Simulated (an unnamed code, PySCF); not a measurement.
### Question
Name substances whose values fall in all of these windows: mean static polarisability 25 to 37 bohr³ (PBE/def2-TZVPD, PySCF); atomisation energy 560 to 860 kcal/mol (CCSD(T)/CBS(cc-pVQZ,cc-pV5Z) + [CCSDT(Q) - CCSD(T)]/cc-pVDZ + core + X2C, the unnamed code).

### Answer
This is not unique; one that fits is 

```tsv
substance	mean static polarisability	atomisation energy	conditions
C2H6 (SMILES CC)	29.7 bohr³	712.9 kcal/mol	gas phase, geometry r2SCAN-D4/def2-TZVP; electronic, to ground-state atoms. No spin-orbit coupling
C2H5F (SMILES CCF)	30.8 bohr³	721.6 kcal/mol	gas phase, geometry PBE-D3(BJ)/def2-TZVP; electronic, to ground-state atoms. No spin-orbit coupling
CH5N (SMILES CN)	26.8 bohr³	582.4 kcal/mol	gas phase, geometry PBE0-D3(BJ)/def2-TZVP; electronic, to ground-state atoms. No spin-orbit coupling
```

Stability and synthesis are not judged here.
